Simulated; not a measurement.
C in space group P6_222 (No. 180; C on 3c) under volume change, DFT-PBE with PAW potentials, shape and atoms relaxed at each volume.

```tsv
V (Å³/atom)	E − E(relaxed) (meV/atom)	P (GPa)	gap on the k-mesh (eV)
4.994	69.0	48.27	1.74
5.158	29.1	29.77	1.81
5.323	6.9	13.80	1.88
5.487	0.0	0.00	1.94
5.652	6.3	-11.91	1.99
5.817	23.9	-22.19	2.04
5.981	51.4	-31.04	2.09
```

### Question
What does a third-order Birch–Murnaghan fit give for V₀, B₀ and B′?

### Answer
V₀ = 5.49 Å³/atom, B₀ = 426 GPa, B′ = 3.9.

### Question
How does the gap respond to pressure near equilibrium?

### Answer
dE_g/d ln V ≈ 1.9 eV, so dE_g/dP = −(dE_g/d ln V)/B₀ ≈ -4.5 meV/GPa (for the gap sampled on this mesh).

The start of the workflow was typed in or built on a structure type; neither database checked (COD, Materials Project) lists it. It is not the phase usual at ambient conditions (space group No. 194, 227). The cell was relaxed with PBE under the symmetry of its start; its stability against distortions is not shown here.

Potentials: the later of the program's two PAW sets.
